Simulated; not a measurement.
Starting cell, Mg2Si (antifluorite type, space group Fm-3m):

```yaml
crystal:
  lattice:
    - [0.00000, 3.16894, 3.16894]
    - [3.16894, 0.00000, 3.16894]
    - [3.16894, 3.16894, 0.00000]
  atoms:
    - { symbol: Si, position: [0.00000, 0.00000, 0.00000] }
    - { symbol: Mg, position: [0.25000, 0.25000, 0.25000] }
    - { symbol: Mg, position: [0.75000, 0.75000, 0.75000] }
```

In each cell atom 1 (Si, nearest neighbour Mg at 2.744 Å; its periodic images, 4.5 Å or more away, move with it) moves by s·(-0.577, 0.577, 0.577) (towards the nearest neighbour), the rest being held.

The numbers are results of r2SCAN (plane waves to 500 eV, PAW, scalar-relativistic), not measurements. k mesh 7×7×7 (Γ-centred), Fermi-Dirac smearing 0.05 eV. The energy includes the smearing's −TS. Mg2Si was relaxed with its symmetry unable to fall. ΔE is measured from the undisplaced structure.

```tsv
s (Å)	ΔE (meV/cell)
-0.270	205.7
-0.216	128.7
-0.162	71.1
-0.108	31.2
-0.054	7.7
0.000	0.0
0.054	7.7
0.108	31.2
0.162	71.1
0.216	128.7
0.270	205.7
```

Problem. What force constant k = d²E/ds² at s = 0 does the table give?

Solution. 5.3 eV/Å². It is the second difference of the nearest points, corrected with the next pair.

Problem. With k = 5.29 eV/Å² from the forces, is the well harmonic out to s = 0.270 Å?

Solution. ½ks² = 192.9 meV/cell against the computed 205.7 meV/cell, so the well is stiffer than harmonic there.

(For displaced atoms, the force is minus the slope of the energy, and its curvature is a force constant, which sets phonon frequencies.)
